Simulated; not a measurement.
CdSnN2:
```xyz
4
Lattice="1.6459 0.9503 5.6110 -1.6459 0.9503 5.6110 0.0000 -1.9006 5.6110" Properties=species:S:1:pos:R:3 pbc="T T T"
Cd     0.0000     0.0000     0.0000
Sn     0.0000     0.0000     8.4165
N      0.0000     0.0000    12.8240
N      0.0000     0.0000     4.0090
```

Relaxed with PBE. Special points in fractions of this cell's reciprocal vectors: Γ (0.000, 0.000, 0.000); T (0.500, 0.500, 0.500); H2 (0.814, 0.186, 0.500); H0 (0.500, -0.186, 0.186); L (0.500, 0.000, 0.000); S0 (0.343, -0.343, 0.000); S2 (0.657, 0.000, 0.343); F (0.500, 0.000, 0.500).

List the band energies nearest the Fermi level at these points for PBE in a plane-wave PAW code.

In eV from the Fermi level; about four levels below and three above (degenerate sets whole), none deeper than 8.9 eV; points with the same levels are listed once.

```csv
k,below,above
Γ,-1.00 -1.00 -0.41 -0.27 -0.27,3.20 6.25 8.02 8.02
T,-0.68 -0.68 -0.64 -0.64,2.23 3.02 5.94
H2,-4.00 -3.19 -1.29 -1.20,3.80 3.94 6.29
L,-2.41 -2.30 -2.24 -0.97,2.78 3.78 5.74
S0,-4.39 -3.15 -1.39 -1.16,3.55 4.61 5.89
F,-2.89 -2.62 -0.15 -0.15,0.84 3.01 6.41
```

Space group R-3m. The start of the workflow was typed in or built on a structure type; neither database checked (COD, Materials Project) lists it. Whether it is the stable phase at ambient conditions was not checked. The cell was relaxed with PBE under the symmetry of its start; whether a distortion lowers the energy is not shown. Its formation energy is positive at this level, so the cell may be metastable or incomplete. A small band overlap can be real or an error of a semilocal functional. The Fermi level of a semimetal is unsure by some 0.05 eV on such meshes. Scalar-relativistic: spin–orbit coupling is off unless named, which matters more the heavier the elements.

Potentials: the earlier of the program's two PAW sets.
